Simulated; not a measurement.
Al₂ZnO₄:
```yaml
crystal:
  lattice:
    - [0.00000, 4.04529, 4.04529]
    - [4.04529, 0.00000, 4.04529]
    - [4.04529, 4.04529, 0.00000]
  atoms:
    - { symbol: Zn, position: [0.25000, 0.25000, 0.25000] }
    - { symbol: Zn, position: [0.00000, 0.00000, 0.00000] }
    - { symbol: Al, position: [0.62500, 0.62500, 0.62500] }
    - { symbol: Al, position: [0.12500, 0.62500, 0.62500] }
    - { symbol: Al, position: [0.62500, 0.62500, 0.12500] }
    - { symbol: Al, position: [0.62500, 0.12500, 0.62500] }
    - { symbol: O, position: [0.38890, 0.38890, 0.38890] }
    - { symbol: O, position: [0.41671, 0.86110, 0.86110] }
    - { symbol: O, position: [0.38890, 0.38890, 0.83329] }
    - { symbol: O, position: [0.86110, 0.41671, 0.86110] }
    - { symbol: O, position: [0.83329, 0.38890, 0.38890] }
    - { symbol: O, position: [0.86110, 0.86110, 0.86110] }
    - { symbol: O, position: [0.38890, 0.83329, 0.38890] }
    - { symbol: O, position: [0.86110, 0.86110, 0.41671] }
```

x, y and z are the axes in which the lattice vectors are written.

### Question
Give the high-frequency dielectric tensor and the Born effective charge tensors of the independent atoms from DFPT, the unnamed program at the PBEsol level (PAW).

### Answer

ε∞:
```
3.48  0.00  0.00
0.00  3.48  0.00
0.00  0.00  3.48
```
Z* of atom 1 (Zn), rows: field, columns: displacement, in e:
```
2.09  0.00  0.00
0.00  2.09  0.00
0.00  0.00  2.09
```
Z* of atom 3 (Al), rows: field, columns: displacement, in e:
```
2.91  0.14  0.14
0.14  2.91  0.14
0.14  0.14  2.91
```
Z* of atom 7 (O), rows: field, columns: displacement, in e:
```
-1.98  -0.14  -0.14
-0.14  -1.98  -0.14
-0.14  -0.14  -1.98
```

Space group Fd-3m (spinel). The PBEsol relaxation kept the symmetry of its start.

Potentials: the later of the program's two PAW sets.
